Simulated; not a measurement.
# From formation energies to a reaction energy: SnBiCl3

These are results of DFT PBE, scalar-relativistic, plane waves, PAW, not measurements. Settings: cutoff 420 eV, Γ-centred meshes spaced at most about 0.3 Å⁻¹, and about 0.25 Å⁻¹ or finer for metals (2π included), Gaussian smearing. No spin polarisation.

Formation energies are uncorrected and refer to the elements' standard structures at the same level (Cl₂ as a molecule). The references include grey tin.

Temperature and zero-point effects are left out. No dispersion correction is applied, so the spacing and binding between layers, chains or molecules are poorly described (BiCl3 Pnma, SnCl2 Pnma). These runs have no spin–orbit coupling, which can matter for Bi.

A trial structure of SnBiCl3 (reached from: KWO3 type (Pm-3m); relaxed: space group Pm-3m (No. 221), a = 5.464 Å) has a formation energy of -0.320 eV/atom. At its composition the lowest mixture among the elements and 6 reference phases computed alike (known compounds that weren't computed, and may change it: Bi6Cl7) consists of these:

```csv
phase,source,ΔE_f (eV/atom)
Bi (solid),element,0.000
BiCl3 (Pnma),Materials Project,-0.989
SnCl2 (Pnma),Materials Project,-1.047
```

**Question.** Write the balanced decomposition and find its energy per atom, per formula unit and per mole of formula units.

**Answer.** Balancing Sn, Bi and Cl gives 3 SnBiCl3 → 2 Bi + BiCl3 + 3 SnCl2. The left side holds 15 atoms, and the products take 2/15 (Bi), 4/15 (BiCl3) and 9/15 (SnCl2) of them. The mixture therefore lies at 2/15 × (0.000) + 4/15 × (-0.989) + 9/15 × (-1.047) = -0.892 eV/atom. The reaction energy is -0.892 − (-0.320) = -0.572 eV/atom. Times 5 atoms that is -2.860 eV per SnBiCl3, and times 96.485 it is -276 kJ per mole of SnBiCl3. Decomposition is downhill, so the trial structure is unstable against this mixture.
